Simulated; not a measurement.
CaAlSiH in space group P3m1 (No. 156; Ca on 1a, Al on 1c, Si on 1b, H on 1c) under volume change, plane-wave PAW r²SCAN, shape and atoms relaxed at each volume.

| V (Å³/atom) | E − E(relaxed) (meV/atom) | P (GPa) | gap on the k-mesh (eV) |
|---|---|---|---|
| 15.866 | 26.0 | 5.61 | 0.50 |
| 16.390 | 11.1 | 3.55 | 0.54 |
| 16.913 | 2.7 | 1.67 | 0.59 |
| 17.436 | 0.0 | 0.00 | 0.63 |
| 17.959 | 2.5 | -1.47 | 0.68 |
| 18.482 | (withheld) | (withheld) | (withheld) |
| 19.005 | (withheld) | (withheld) | (withheld) |

Task: What belongs in the gaps?

Result: 
- 18.482, E − E(relaxed) (meV/atom): 9.4
- 18.482, P (GPa): -2.76
- 18.482, gap on the k-mesh (eV): 0.72
- 19.005, E − E(relaxed) (meV/atom): 20.4
- 19.005, P (GPa): -3.88
- 19.005, gap on the k-mesh (eV): 0.76

Task: What does a third-order Birch–Murnaghan fit give for V₀, B₀ and B′?

Result: V₀ = 17.44 Å³/atom, B₀ = 51.7 GPa, B′ = 3.0.

Task: How does the gap respond to pressure near equilibrium?

Result: dE_g/d ln V ≈ 1.5 eV, so dE_g/dP = −(dE_g/d ln V)/B₀ ≈ -28 meV/GPa (for the gap sampled on this mesh).

The workflow started from a Materials Project entry (that database holds measured and hypothetical structures alike); the Crystallography Open Database copy checked does not list it. Its standing as an ambient phase is unchecked. The r²SCAN relaxation kept the symmetry of its start; whether a distortion lowers the energy is not shown.

Potentials: the later of the program's two PAW sets.
